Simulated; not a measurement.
Relaxed YOF (space group R-3m):

```xyz
12
Lattice="3.7377 2.1579 12.3823 0.0000 2.1579 12.3823 1.8688 -1.0790 12.3823" Properties=species:S:1:pos:R:3 pbc="T T T"
Y      3.7377     2.1579    26.1601
Y      1.8688     1.0790    19.9689
Y      3.7377     2.1579    17.1780
Y      1.8688     1.0790    10.9868
O      3.7377     2.1579    23.9201
O      1.8688     1.0790    17.7290
O      3.7377     2.1579    19.4179
O      1.8688     1.0790    13.2268
F      3.7377     2.1579    14.8046
F      1.8688     1.0790     8.6134
F      3.7377     2.1579    28.5335
F      1.8688     1.0790    22.3423
```

A phonon eigenvector at T = (0.5, 0.5, 0.5) is frozen into this cell: atom i moves by Q times the vector below, so Q is the largest atomic displacement, in Å. The cell is held. (q is in reciprocal vectors of the primitive cell; the cell shown is doubled to hold the pattern.)

| atom | x | y | z |
|---|---|---|---|
| Y1 | 0.000 | 0.000 | -0.267 |
| Y2 | 0.000 | 0.000 | 0.267 |
| Y3 | 0.000 | 0.000 | -0.267 |
| Y4 | 0.000 | 0.000 | 0.267 |
| O5 | 0.000 | 0.000 | 0.419 |
| O6 | 0.000 | 0.000 | -0.419 |
| O7 | 0.000 | 0.000 | 0.419 |
| O8 | 0.000 | 0.000 | -0.419 |
| F9 | 0.000 | 0.000 | 1.000 |
| F10 | 0.000 | 0.000 | -1.000 |
| F11 | 0.000 | 0.000 | 1.000 |
| F12 | 0.000 | 0.000 | -1.000 |

Method: LDA (plane waves to 420 eV, PAW, scalar-relativistic). k mesh 10×10×10 (Γ-centred), Fermi-Dirac smearing 0.05 eV. Energies are smeared free energies. Compression counts positive. YOF is run without spin polarisation. YOF was relaxed with its symmetry unable to fall. The zero of ΔE is the undisplaced structure.

| Q (Å) | P (GPa) | ΔE (meV/cell) |
|---|---|---|
| -0.180 | 3.29 | … |
| -0.150 | 2.27 | 869 |
| -0.120 | … | 553 |
| -0.090 | 0.81 | … |
| -0.060 | … | 137 |
| -0.030 | 0.09 | 34 |
| 0.000 | 0.00 | 0 |
| 0.030 | 0.09 | 34 |
| 0.060 | … | 137 |
| 0.090 | 0.81 | … |
| 0.120 | … | 553 |
| 0.150 | 2.27 | 869 |
| 0.180 | 3.29 | … |

Problem. Some entries are withheld; supply them.

Solution. 
- -0.180, ΔE (meV/cell): 1262
- -0.120, P (GPa): 1.44
- -0.090, ΔE (meV/cell): 309
- -0.060, P (GPa): 0.36
- 0.060, P (GPa): 0.36
- 0.090, ΔE (meV/cell): 309
- 0.120, P (GPa): 1.44
- 0.180, ΔE (meV/cell): 1262

(For displaced atoms, the force is minus the slope of the energy, and its curvature is a force constant, which sets phonon frequencies.)
